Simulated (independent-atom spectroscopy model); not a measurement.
# Electron backscattering and penetration of Li₄Ti₃Cr₂Fe₃O₁₆

Material: Li₄Ti₃Cr₂Fe₃O₁₆, density 3.965 g/cm³ (from a DFT-relaxed cell). Monte Carlo simulation with 6000 electron tracks, free-atom Dirac elastic cross sections and the Joy-Luo stopping power; no straggling, secondaries or channelling.

Beam tilt 0° from the normal.

```csv
beam (keV),backscatter coefficient,mean exit energy / beam energy,depth holding 99 % of tracks (nm),median deposition depth (nm),radius holding 90 % of exits (nm)
2,0.20,0.64,51,18,27
10,0.18,0.62,680,240,410
50,0.18,0.61,11000,3900,6800
```

Run: 1.9 s of CPU time on 1 thread of Intel(R) Xeon(R) Processor @ 2.60GHz (shared host), peak memory 0.87 GiB.
